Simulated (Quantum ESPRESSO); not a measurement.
Quadrupole interaction in YBrO

```xyz
6
Lattice="1.9163 1.1064 10.0386 -1.9163 1.1064 10.0386 0.0000 -2.2128 10.0386" Properties=species:S:1:pos:R:3 pbc="T T T"
Y      0.0000     0.0000    21.4958
Y      0.0000     0.0000     8.6201
Br     0.0000     0.0000    26.7766
Br     0.0000     0.0000     3.3393
O      0.0000     0.0000    19.2271
O      0.0000     0.0000    10.8888
```
The geometry is a computed Materials Project entry, not a measured one. It is YBrO in R-3m; whether this form has been observed was not checked. Stability against distortions was not tested. The run has no spin polarisation.

Principal values are ordered |Vxx| ≤ |Vyy| ≤ |Vzz|, η = (Vxx − Vyy)/Vzz, and C_Q = eQVzz/h is given by its size. Cores are frozen. Against all-electron runs on small test molecules, this scheme's |Vzz| missed by −5 % on Br, −2 to +6 % on O. Static lattice: thermal averaging is not included.

Quadrupole moments taken as inputs (sizes, barn, from the tables of PySCF and pymatgen): ⁷⁹Br 0.313, ¹⁷O 0.0256.

Question: What do the calculations give at each independent site (field gradients by a PBE PAW density (pw.x of a modified build of Quantum ESPRESSO, JTH datasets) with the all-electron reconstruction of Petrilli and co-workers, 22.5 Ha, k-mesh 7×7×7 through Γ)?

Answer: 
| site | site symmetry | Vzz (10²¹ V/m²) | η_Q | ∣C_Q∣ (MHz) |
|---|---|---|---|---|
| Y (atoms 1, 2) | 3m | under 0.2 | – | – |
| Br (atoms 3, 4) | 3m | 5.26 | 0.00 | 39.8 (⁷⁹Br) |
| O (atoms 5, 6) | 3m | -1.70 | 0.00 | 1.05 (¹⁷O) |
